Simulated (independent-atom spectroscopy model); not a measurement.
**X-ray reflectivity of La₂O₃ / Si₃N₄ / NbN / SrTiO₃**

Simulated: specular X-ray reflectivity by Parratt recursion with Névot-Croce roughness and Henke factors; no beam divergence or background; θ is the grazing angle of incidence, not 2θ. Photon energy 17479.3 eV; layers from the top.

```
 layer  density (g/cm³)  thickness (nm)  roughness of its top (nm)
 La₂O₃             5.61            26.3                       0.67
 Si₃N₄             2.71            19.5                       0.32
   NbN             8.19            22.5                       0.62
SrTiO₃             5.12       substrate                       0.97
```

| θ (°) | log₁₀ R |
| --- | --- |
| 0.06 | -0.02 |
| 0.07 | -0.02 |
| 0.08 | -0.02 |
| 0.09 | -0.03 |
| 0.1 | -0.03 |
| 0.11 | -0.04 |
| 0.12 | -0.05 |
| 0.13 | -0.06 |
| 0.14 | -0.10 |
| 0.15 | -0.27 |
| 0.16 | -0.33 |
| 0.17 | -0.44 |
| 0.18 | -0.36 |
| 0.19 | -0.58 |
| 0.2 | -1.40 |
| 0.21 | -1.79 |
| 0.22 | -1.01 |
| 0.23 | -1.65 |
| 0.24 | -1.99 |
| 0.25 | -1.68 |
| 0.26 | -1.73 |
| 0.27 | -1.91 |
| 0.28 | -2.36 |
| 0.29 | -1.66 |
| 0.3 | -1.79 |
| 0.31 | -2.61 |
| 0.32 | -2.87 |
| 0.33 | -2.85 |
| 0.34 | -2.43 |
| 0.35 | -2.82 |
| 0.36 | -2.97 |
| 0.37 | -2.20 |
| 0.38 | -2.26 |
| 0.39 | -2.83 |
| 0.4 | -3.90 |
| 0.41 | -3.69 |
| 0.42 | -2.89 |
| 0.43 | -3.02 |
| 0.44 | -5.15 |
| 0.45 | -2.95 |
| 0.46 | -2.74 |
| 0.47 | -3.10 |
| 0.48 | -4.07 |
| 0.49 | -4.08 |
| 0.5 | -3.25 |
| 0.51 | -3.10 |
| 0.52 | -3.57 |
| 0.53 | -4.45 |
| 0.54 | -3.49 |
| 0.55 | -3.54 |

The reflectivity stays below one half from 0.16° on. Away from its ends the grid shows 10 minima deeper than 0.02 in log₁₀ R, and log₁₀ R is -3.5 at 0.55°. Above the critical angle this step would barely resolve the fastest fringes.
